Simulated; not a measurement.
Li$_{3}$BrO (anti-perovskite, Pm-3m) at seven volumes, DFT-PBEsol with PAW potentials, scaled uniformly. One row is withheld.

| V (Å³/atom) | P (GPa) |
|---|---|
| 11.102 | 5.99 |
| 11.468 | 3.68 |
| 11.834 | 1.69 |
| 12.200 | -0.01 |
| 12.566 | -1.47 |
| 12.932 | -2.72 |
| 13.298 | ? |

### Question
Fit the shown pressures and predict the withheld one.

### Answer
Third-order Birch–Murnaghan: P = (3/2)B₀(x^(7/2) − x^(5/2))[1 + (3/4)(B′ − 4)(x − 1)] with x = (V₀/V)^(2/3). Least squares on the six rows gives V₀ = 12.198 Å³/atom, B₀ = 52.49 GPa, B′ = 4.09. At V = 13.298, x = 0.9441 and P = -3.80 GPa. The run itself gave -3.81 GPa.

The first step of the workflow began from a Materials Project structure, measured or hypothetical; the Crystallography Open Database files this formula in space group No. 221, but the cells were not matched. Its standing as an ambient phase is unchecked. Symmetry was held in the PBEsol relaxation; its stability against distortions is not shown here.

Potentials: the later of the program's two PAW sets.
